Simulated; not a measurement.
Relaxed-ion elastic tensor of MgCdS2 in space group P3m1 (No. 156; Cd on 1b, S on 1b, Mg on 1c, S on 1c) in GPa (Voigt order), r²SCAN in a plane-wave PAW code; density 3.47 g/cm³, 24.05 Å³ per atom.

|  | 1 | 2 | 3 | 4 | 5 | 6 |
|---|---|---|---|---|---|---|
| 1 | 86.0 | 50.0 | 43.0 | -0.1 | 0.0 | 0.0 |
| 2 | 50.0 | 86.0 | 43.0 | 0.1 | 0.0 | 0.0 |
| 3 | 43.0 | 43.0 | 93.6 | 0.0 | 0.0 | 0.0 |
| 4 | -0.1 | 0.1 | 0.0 | 16.7 | 0.0 | 0.0 |
| 5 | 0.0 | 0.0 | 0.0 | 0.0 | 16.7 | -0.1 |
| 6 | 0.0 | 0.0 | 0.0 | 0.0 | -0.1 | 18.0 |

Q: Is the crystal mechanically stable?

A: Yes: the smallest eigenvalue of C is 16.6 GPa.

Q: Work out the Voigt, Reuss and Hill averages.

A: K_V = 59.7, K_R = 59.7, K_H = 59.7; G_V = 18.9, G_R = 18.4, G_H = 18.7 GPa.

Q: Give Young's modulus, Poisson's ratio, Pugh's ratio and the universal anisotropy index.

A: E = 9KG/(3K + G) = 50.7 GPa; ν = 0.36; K/G = 3.20 (ductile by the Pugh limit of 1.75); A_U = 5G_V/G_R + K_V/K_R − 6 = 0.12.

Q: Estimate the sound speeds and the Debye temperature.

A: v_l = √((K + 4G/3)/ρ) = 4940 m/s, v_t = √(G/ρ) = 2320 m/s, mean 2610 m/s; Θ = (h/k)(3n/4πV)^(1/3) v_m = 269 K.

Q: How much does each axis shrink under pressure?

A: Linear compressibilities β_i = Σ_j S_ij (j = 1 to 3): x 5.6, y 5.6, z 5.5 per TPa.

The start of the workflow was typed in or built on a structure type; neither database checked (COD, Materials Project) lists it. Its standing as an ambient phase is unchecked. Symmetry was held in the r²SCAN relaxation; its stability against distortions is not shown here. The volume moved by 24 % from the start of the relaxation.

Potentials: the earlier of the program's two PAW sets. The files were generated under PBE; for other functionals the program regenerates the frozen cores, and for LDA and PBEsol the local potential too.
